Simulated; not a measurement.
Level of theory: DFT PBE, scalar-relativistic, plane waves, PAW. Each cell gets a short relaxation within its symmetry: 420 eV, a coarse mesh through Γ, smearing of 0.2 eV, at most 16 steps to 0.08 eV/Å and 0.8 GPa. No spin polarisation. Energies are free energies per atom, good to about 0.1 eV/atom between metallic cells, end volumes are rough, and groups of ends are read at 0.1 Å.

Two trial cells of Sb2O, not yet relaxed:

A.

```xyz
6
Lattice="4.0000 0.0000 0.0000 0.0000 4.0000 0.0000 0.0000 0.0000 8.2500" Properties=species:S:1:pos:R:3 pbc="T T T"
Sb    2.0000    0.0000    1.2540
Sb    0.0000    2.0000    6.9960
Sb    2.0000    2.0000    4.1250
Sb    0.0000    0.0000    4.1250
O     0.0000    0.0000    0.0000
O     2.0000    2.0000    0.0000
```

B.

```xyz
3
Lattice="4.3397 0.0000 0.0000 0.0000 4.3397 0.0000 0.0000 0.0000 4.2638" Properties=species:S:1:pos:R:3 pbc="T T T"
Sb    0.0000    0.0000    0.0000
Sb    2.1699    2.1699    2.1319
O     2.1699    2.1699    0.0000
```

**Question.** Which is lower as given, and which after relaxing?

**Answer.** As given, A is lower by 0.67 eV/atom. Relaxed, A is lower by 0.31 eV/atom, so the order holds. A goes from P4/nmm at 22.0 Å³/atom to P4/nmm at 22.0 Å³/atom and gains 0.07 eV/atom. B goes from P4/mmm at 26.8 Å³/atom to P4/mmm at 20.3 Å³/atom and gains 0.43 eV/atom. The closest pair in A goes from Sb–O at 2.36 Å to Sb–O at 2.35 Å. The closest pair in B goes from Sb–O at 2.13 Å to Sb–O at 2.48 Å. At the end: counting O atoms around Sb (those within 1.25 times the shortest such distance or 1.15 times the sum of covalent radii, 1.27 where that leaves under three; the shortest distance is added where it exceeds 1.18 times the sum of covalent radii; a slash parts the counts of unlike sites), A has Sb 2 from 3.8 Å/4 and B has Sb 2 from 2.5 Å/4 from 2.5 Å. A holds Sb–Sb nets (shortest 2.95 Å); in B the shortest Sb–Sb distance is 3.50 Å.

These runs have no spin–orbit coupling, which can matter for Sb.

Of two of the runs behind this (PBE cell relaxation; inputs of 3 to 6 atoms), the shorter took 7.7 s of wall time and the longer 8 s, on one thread of AMD EPYC 9R45 (Zen 5). Launch command: `dft run input.yaml --threads 1 --pin off --max-ram 2560MiB --backend cpu --events-out ev --progress --plain --runs-dir out`. The hosts were shared with other jobs. The program was a development build.
